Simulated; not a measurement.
Crystals of one structure type (zinc blende), relaxed and computed with plane-wave PAW PBEsol.

```csv
crystal,a (Å),gap (eV),ΔH_f (eV/atom),G_Hill (GPa),K_Hill (GPa),electron conductivity mass (mₑ)
GaN,4.498,1.70,-0.57,106,188,0.15
BAs,4.768,1.08,-0.04,129,140,0.29
GaP,5.439,1.45,-0.41,53.1,85.0,0.31
GaAs,5.659,0.42,-0.32,43.3,69.4,0.025
```

All cells were relaxed under the symmetry of their starts (and spin orders); stability against distortions was not tested throughout. Scalar-relativistic: spin–orbit coupling is off unless named, which matters more the heavier the elements.

Potentials: the earlier of the program's two PAW sets. The files were generated under PBE; for other functionals the program regenerates the frozen cores, and for LDA and PBEsol the local potential too.

Formation energies count from the lowest solids of the elements computed at the same level, not from gases.
